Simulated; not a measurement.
SnTePbSe:
```xyz
4
Lattice="2.1899 1.2643 7.1471 -2.1899 1.2643 7.1471 0.0000 -2.5286 7.1471" Properties=species:S:1:pos:R:3 pbc="T T T"
Sn     0.0000     0.0000    10.8532
Te     0.0000     0.0000    16.1333
Pb     0.0000     0.0000    21.3310
Se     0.0000     0.0000     5.2862
```

Relaxed with PBEsol. Special points in fractions of this cell's reciprocal vectors: Γ (0.000, 0.000, 0.000); T (0.500, 0.500, 0.500); H2 (0.812, 0.188, 0.500); H0 (0.500, -0.188, 0.188); L (0.500, 0.000, 0.000); S0 (0.344, -0.344, 0.000); S2 (0.656, 0.000, 0.344); F (0.500, 0.000, 0.500).

Question: List the band energies nearest the valence-band maximum at these points for DFT-PBEsol with PAW potentials.

Answer: In eV from the valence-band maximum; about four levels below and three above (degenerate sets whole), none deeper than 8.9 eV; points with the same levels are listed once.

```csv
k,below,above
Γ,-2.02 -1.35 -1.35 -0.03,0.23 0.97 0.97
T,-1.47 -1.47 -1.24 -0.92,1.70 2.07 2.07
H2,-3.33 -2.98 -1.89 -1.44,1.87 2.11 3.01
L,-3.21 -2.50 -2.49 -2.17,2.71 2.75 3.03
S0,-3.75 -2.72 -2.21 -0.81,1.07 2.66 2.83
F,-3.52 -1.65 -1.59 0.00,0.12 1.00 1.01
```

Space group R3m. The workflow started from a Materials Project entry (that database holds measured and hypothetical structures alike); the Crystallography Open Database copy checked does not list it. Its standing as an ambient phase is unchecked. The PBEsol relaxation kept the symmetry of its start; whether a distortion lowers the energy is not shown. Spin–orbit coupling is left out wherever it is not named.

Potentials: the later of the program's two PAW sets.
